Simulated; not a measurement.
ZrO₂:
```yaml
crystal:
  lattice:
    - [5.21319, 0.00000, 0.00000]
    - [0.00000, 5.01478, 0.00000]
    - [0.00000, 0.00000, 5.02991]
  atoms:
    - { symbol: Zr, position: [0.96849, 0.73223, 0.75346] }
    - { symbol: Zr, position: [0.03151, 0.26777, 0.25346] }
    - { symbol: Zr, position: [0.46849, 0.26777, 0.75346] }
    - { symbol: Zr, position: [0.53151, 0.73223, 0.25346] }
    - { symbol: O, position: [0.63195, 0.92819, 0.89012] }
    - { symbol: O, position: [0.36805, 0.07181, 0.39012] }
    - { symbol: O, position: [0.13195, 0.07181, 0.89012] }
    - { symbol: O, position: [0.86805, 0.92819, 0.39012] }
    - { symbol: O, position: [0.76569, 0.46050, 0.00042] }
    - { symbol: O, position: [0.23431, 0.53950, 0.50042] }
    - { symbol: O, position: [0.26569, 0.53950, 0.00042] }
    - { symbol: O, position: [0.73431, 0.46050, 0.50042] }
```

Cartesian axes are those of the cell as given.

Problem. Give the high-frequency dielectric tensor and the Born effective charge tensors of the independent atoms from DFPT, plane-wave PAW LDA.

Solution. 
ε∞:
```
5.41  0.00  0.00
0.00  5.70  0.00
0.00  0.00  5.40
```
Z* of atom 1 (Zr), rows: field, columns: displacement, in e:
```
 5.33   0.02   0.04
-0.39   5.70   0.17
-0.06   0.27   5.15
```
Z* of atom 5 (O), rows: field, columns: displacement, in e:
```
-2.58   1.07   0.33
 0.83  -3.07   0.74
 0.34   0.73  -2.57
```
Z* of atom 9 (O), rows: field, columns: displacement, in e:
```
-2.75   0.11  -0.27
 0.07  -2.63   0.24
-0.31   0.16  -2.58
```

Space group Pca2_1. The cell was relaxed with LDA under the symmetry of its start. No spin polarisation was allowed. Spin–orbit coupling is left out wherever it is not named.

Potentials: the later of the program's two PAW sets.
